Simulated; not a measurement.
An unnamed-code run. Input:

Unnamed-code input:
```yaml
crystal:
  lattice:
    - [3.8575624407, 0.0, 0.0]
    - [-1.9287812204, 3.3407470704, 0.0]
    - [0.0, 0.0, 5.4707521951]
  atoms:
    - { symbol: Ni, position: [0.0, 0.0, 0.0] }
    - { symbol: Te, position: [0.3333333333, 0.6666666667, 0.2378810598] }
    - { symbol: Te, position: [0.6666666667, 0.3333333333, 0.7621189402] }
kpoints:
  mp_grid: { grid: [12, 12, 8] }
  band_path:
    path:
      - [[0.0, 0.0, 0.0], [0.5, 0.0, 0.0], [0.3333333333, 0.3333333333, 0.0], [0.0, 0.0, 0.0], [0.0, 0.0, 0.5], [0.5, 0.0, 0.5], [0.3333333333, 0.3333333333, 0.5], [0.0, 0.0, 0.5]]  # Γ-M-K-Γ-A-L-H-A
      - [[0.5, 0.0, 0.5], [0.5, 0.0, 0.0]]  # L-M
      - [[0.3333333333, 0.3333333333, 0.5], [0.3333333333, 0.3333333333, 0.0]]  # H-K
    npoints: 12
hamiltonian:
  xc: r2scan
  pseudopotentials: { kind: paw }
scf:
  n_extra_bands: 8
  convergence: { dr2_threshold: 0.0000000001 }
  occupations: { method: gaussian, width: 0.05 }
checkpoint: { write: metal.run }
output:
  forces: true
  stress: true
  eigenvalues: true
  cutoff_correction: 700 eV
  dos:
    e_range: [-15.0, 12.0]
    de: 0.05
    nscf_kmesh: { grid: [19, 19, 12] }
    projected: { site_lists: { cell: [Ni, Te] } }
```

Output (shortened):

```
Pseudopotentials: kind: paw
Pseudopotential: Ni, paw, valence charge 18
Pseudopotential: Te, paw, valence charge 16
Functional definition: r2SCAN
Crystal: 3 atoms, lattice volume = 70.502 Å³
Basis set: ecut = 500 eV, 1753 PW (Γ), exchange–correlation on 120×120×160 points (64 copies of the dense FFT grid, shifted against one another)
Bands: 33, of which v1, the nominal top of the filled ones, is band 25 counted from 1 (24 counted from 0)
Symmetry: 12 space group operations
Space group: P-3m1 (ITA 164), of the structure as read, at distance tolerance 4.1e-5 Å
k-points: 131 of 1152
PAW frozen core: Ni, regenerated for the run's functional
PAW frozen core: Te, regenerated for the run's functional
Initial wavefunctions: pseudopotential atomic-orbital guess
Eigensolver: davidson
Functional: x = r2scan, c = r2scan; τ floored in thin density (d = 2e-4 eV/Å³)
SCF iter   1: F=—  HF=-19835.532444 eV  |F-HF|=—  |Δ(HF+E_count)|=         —  Δρ=1.25e-2  dr2=8.72e-2  dr2_τ=4.41e-2  ethr=1.77e-3  ⟨swp⟩=6.7  Hψ=19553  notcnv=0  defer=86
all-band conjugate gradients solve this SCF's bands
preconditioner: auto → LDOS
SCF iter   2: F=—  HF=-19835.613392 eV  |F-HF|=—  |Δ(HF+E_count)|=   8.09e-2  Δρ=2.56e-3  dr2=7.12e-3  dr2_τ=2.00e-4  ethr=1.74e-4  ⟨swp⟩=2.7  Hψ=7581  notcnv=0  defer=304
SCF iter   3: F=—  HF=-19835.615431 eV  |F-HF|=—  |Δ(HF+E_count)|=   2.04e-3  Δρ=4.24e-3  dr2=9.59e-3  dr2_τ=1.12e-4  ethr=1.42e-5  ⟨swp⟩=2.0  Hψ=7918  notcnv=0  defer=304
SCF iter   4: F=—  HF=-19835.613712 eV  |F-HF|=—  |Δ(HF+E_count)|=   1.72e-3  Δρ=1.92e-3  dr2=1.51e-3  dr2_τ=4.69e-6  ethr=1.42e-5  ⟨swp⟩=2.0  Hψ=7481  notcnv=0  defer=304
SCF iter   5: F=—  HF=-19835.613540 eV  |F-HF|=—  |Δ(HF+E_count)|=   1.72e-4  Δρ=1.49e-4  dr2=2.10e-5  dr2_τ=9.32e-7  ethr=3.03e-6  ⟨swp⟩=2.0  Hψ=4892  notcnv=0  defer=304
SCF iter   6: F=—  HF=-19835.613543 eV  |F-HF|=—  |Δ(HF+E_count)|=   2.68e-6  Δρ=1.51e-4  dr2=1.26e-5  dr2_τ=6.60e-8  ethr=4.20e-8  ⟨swp⟩=2.0  Hψ=6781  notcnv=0  defer=304
SCF iter   7: F=—  HF=-19835.613545 eV  |F-HF|=—  |Δ(HF+E_count)|=   2.47e-6  Δρ=5.89e-5  dr2=1.82e-6  dr2_τ=1.04e-8  ethr=2.51e-8  ⟨swp⟩=1.0  Hψ=4019  notcnv=0  defer=304
SCF iter   8: F=—  HF=-19835.613542 eV  |F-HF|=—  |Δ(HF+E_count)|=   3.05e-6  Δρ=1.33e-5  dr2=9.33e-8  dr2_τ=6.34e-10  ethr=3.64e-9  ⟨swp⟩=1.6  Hψ=4563  notcnv=0  defer=304
SCF iter  11: F=-19835.613542 eV  HF=-19835.613542 eV  |F-HF|=2.18e-11  |Δ(HF+E_count)|=  8.00e-11  Δρ=2.02e-7  dr2=1.95e-11  dr2_τ=1.21e-13  ethr=1.00e-12  ⟨swp⟩=9.6  Hψ=23992  notcnv=0
SCF 1 converged in 11 iterations: F = -19835.613542 eV  dr2 = 1.95e-11
NSCF: frozen V_eff on 111 k-points
NSCF: frozen V_eff on 430 k-points
SCF converged after 11 iterations
Free energy (F): -19835.613542 eV
Harris-Foulkes:  -19835.613542 eV  (|F-HF|=2.18e-11)
Internal energy: -19835.611177 eV  (E = F + TS)
E sigma→0 (E₀):  -19835.612360 eV
Entropy (-TS):   -0.002364 eV (-0.788 meV/atom)
Estimated correction to a cutoff of 700 eV: -0.003804 eV
Fermi energy:    11.705375 eV
--- Per-component energies (eV) ---
  E_band       = -893.749855
  E_kinetic    = 644.644105
  E_local      = -7351.912422  (includes V_loc(G=0)·N_el)
  E_nonlocal   = 21.953337
  E_hartree    = 3729.107730
  E_xc         = -309.185449
  E_vxc        = -340.319316  (∫ρ·V_xc dr)
  E_paw        = -11019.950649  (= ΣΔE_a)
  E_vpaw       = -1348.527996  (= ΣTr[D̂ρ^β])
  E_aug_tail   = 0.000181  (compensation charges beyond the density's cutoff)
  E_vtau       = 22.197133  (kinetic-family band-sum trace: ∫τ·v_τ [+ j·A + Jᵃ·Aᵃ] dr)
  E_ewald      = -5550.537652
  E_core_change = 0.269642  (= ΣΔE_core)
  E_smearing   = -0.002364  (= −TS)
  E_closure    =  0.000000  (closes the sum)
  Σ components = -19835.613542   (vs F -19835.613542, Δ=0.00e0)
  [band-id]    e_kinetic+e_local+e_nonlocal+2·e_hartree+e_vxc+e_vpaw+e_augmentation_tail+e_vtau = -893.749519   (vs E_band -893.749855, Δ=3.36e-4)
--- Forces (eV/Å), atoms counted from 1 ---
  atom   1  Ni     0.00000000     0.00000000     0.00000000
  atom   2  Te     0.00000000     0.00000000    -0.00008093
  atom   3  Te     0.00000000     0.00000000     0.00008093
  max |Σ_I F_I| component: 4.34e-19 eV/Å
--- Stress (GPa, compression-positive) ---
       -0.000464       0.000000       0.000000
        0.000000      -0.000464       0.000000
        0.000000       0.000000       0.000703
  P = ⅓ Tr σ = -0.0001 GPa (-0.001 kbar)
  The stress holds the Pulay correction. Without it, at fixed plane waves, as pw.x and ABINIT print it: P = -0.0558 GPa
  The stress includes an estimate of the error left by incomplete SCF convergence (largest component -0.0001 GPa).
--- Band table (eV; the first three rows and the last of 131) ---
  k-point 0: bands = ["-95.6429", "-54.5976", "-54.5976", "-54.5215", "-26.4923", "-26.4923", "-26.4905", "-26.4890", "-26.4734", "-26.4734", "-26.4493", "-26.4493", "-26.4461", "-26.4461", "-2.5642", "0.6970", "5.4785", "7.8216", "7.8216", "9.2428", "9.2428", "9.7336", "11.8558", "11.8558", "12.7586", "12.7586", "13.6903", "15.9547", "17.7333", "18.3502", "18.3502", "21.6542", "21.6542"]
  k-point 1: bands = ["-95.6429", "-54.5976", "-54.5976", "-54.5216", "-26.4917", "-26.4917", "-26.4906", "-26.4889", "-26.4742", "-26.4742", "-26.4494", "-26.4494", "-26.4457", "-26.4457", "-2.5051", "0.4942", "5.7951", "7.8320", "7.8320", "9.2410", "9.2410", "9.7384", "11.7810", "11.7810", "12.8516", "12.8516", "13.3126", "16.0107", "17.8569", "18.1896", "18.1896", "21.1824", "21.1824"]
  k-point 2: bands = ["-95.6429", "-54.5976", "-54.5976", "-54.5216", "-26.4908", "-26.4901", "-26.4901", "-26.4887", "-26.4765", "-26.4765", "-26.4496", "-26.4496", "-26.4450", "-26.4450", "-2.3381", "0.0311", "6.5849", "7.8577", "7.8577", "9.2367", "9.2367", "9.7560", "11.6346", "11.6346", "12.3880", "13.0449", "13.0449", "16.2030", "17.8619", "17.8619", "18.0631", "20.5257", "20.5257"]
  k-point 130: bands = ["-95.6429", "-54.5981", "-54.5981", "-54.5215", "-26.4936", "-26.4936", "-26.4901", "-26.4779", "-26.4758", "-26.4758", "-26.4466", "-26.4438", "-26.4438", "-26.4415", "0.1601", "0.1601", "6.1185", "6.1729", "6.1729", "7.9154", "8.9966", "8.9966", "9.3492", "9.6582", "9.6582", "13.5266", "13.5266", "18.6849", "18.6849", "18.9622", "19.4707", "21.0212", "21.2736"]
  band table: 33 of 33 bands, residual norms ≤ 1.0e-3 eV
```

Cost: around 110 core-seconds (rough) on shared cores.

The first step of the workflow began from a Materials Project structure, measured or hypothetical; the Crystallography Open Database files this formula in space group No. 164, but the cells were not matched. Its standing as an ambient phase is unchecked. The r²SCAN relaxation kept the symmetry of its start; its stability against distortions is not shown here. No spin polarisation was allowed. A crystal of weakly bound layers computed without a dispersion correction: the cell and the soft elastic constants depend strongly on that. Spin–orbit coupling is left out wherever it is not named.

Potentials: the later of the program's two PAW sets.

The unnamed code is a plane-wave DFT program.
